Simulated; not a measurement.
A: hypothetical Ga (space group Fmmm), a = 2.743 Å, b = 5.060 Å, c = 10.259 Å, α = 90.00°, β = 90.00°, γ = 90.00°
B: BN (h-BN type, space group P6_3/mmc), a = 2.501 Å, b = 2.501 Å, c = 6.526 Å, α = 90.00°, β = 90.00°, γ = 120.00°
C: MgBr2 (CdI2 type), a = 3.828 Å, b = 3.828 Å, c = 6.262 Å, α = 90.00°, β = 90.00°, γ = 120.00°

Scan: energy against volume (even scaling of the relaxed cell, symmetry kept). All come from one method, each on a k mesh of its own. All were relaxed with their symmetry unable to fall. Ga was placed on the black-P prototype; in this space group it isn't among the measured cells at hand, so it is a hypothetical phase, unless it forms under other conditions. The relaxation of Ga began in Cmce and ended in this group.

Problem. Put the candidates in order of bulk modulus at fixed cell shape (fitted), highest first, for r2SCAN+rVV10 (plane waves to 500 eV, PAW, scalar-relativistic).

Solution. B (256 GPa), A (62.7 GPa), C (24.1 GPa)

(A scan under strain: stresses follow from slopes of the energy per volume, elastic moduli from its curvatures.)
